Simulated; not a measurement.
**CmTe (antiNiAs structure)**

Computed with an electronic-structure code (plane waves, PAW, 420 eV cutoff): PBE+U (U_eff = 4 eV on Cm 5f), scalar-relativistic, collinear spin, 6×6×2 k-mesh, Gaussian smearing of 0.05 eV; PAW files: the program's generated set soft_2.

```
CELL_PARAMETERS angstrom
4.18402 0.00000 0.00000
-2.09201 3.62347 0.00000
0.00000 0.00000 16.58974
ATOMIC_POSITIONS crystal
Cm 0.33333 0.66667 0.12500
Cm 0.66667 0.33333 0.37500
Te 0.00000 0.00000 0.00000
Te 0.00000 0.00000 0.25000
Cm 0.33333 0.66667 0.62500
Cm 0.66667 0.33333 0.87500
Te 0.00000 0.00000 0.50000
Te 0.00000 0.00000 0.75000
```

This is a trial structure: such lanthanide and actinide compounds mostly take the rock-salt structure.

Starting moments: Cm 7.8 μB on each such atom, all parallel.

The run ends ferromagnetic, with site spin moments Cm 7.12 μB.

The cell above (space group P6_3/mmc at a tolerance of 0.05 Å) comes from a relaxation within its symmetry on a finer mesh. All atoms were then moved at random (spread 0.05 Å) and the cell was relaxed without symmetry at fixed volume.

A non-hydrostatic stress of up to 0.2 GPa remains in this cell.

Task: Is the structure a local minimum under this test?

Result: It returns: the energy ends 0.1 meV/atom under the undisturbed cell and space group P6_3/mmc is found again (tolerance 0.05 Å). The test covers only distortions that fit this cell.

step (a selection, trial steps included), E − E(end) (meV/atom) and a bar:
```
        1       20.4 ##############################
        2        5.0 #######
        3        0.2 
        4        0.0 
        5        0.0
```

These numbers lack spin–orbit coupling. The program warned that another magnetic order may lie lower. Site moments are of spin, integrated over atomic spheres. No antiparallel order was tried. The k-mesh is coarse, so small energy differences aren't converged.

Wall time of the runs with 8 atoms in the input, where recorded: PBE+U single point, 46 s; PBE+U fixed-volume relaxation, 16 min. They ran on 2 threads (processor not recorded). Launch command: `dft run input.yaml --threads 2 --pin off --max-ram 3072MiB --backend cpu --events-out ev --progress --plain --runs-dir out`. The times give a sense of scale, and aren't a controlled comparison. The program was a development build.
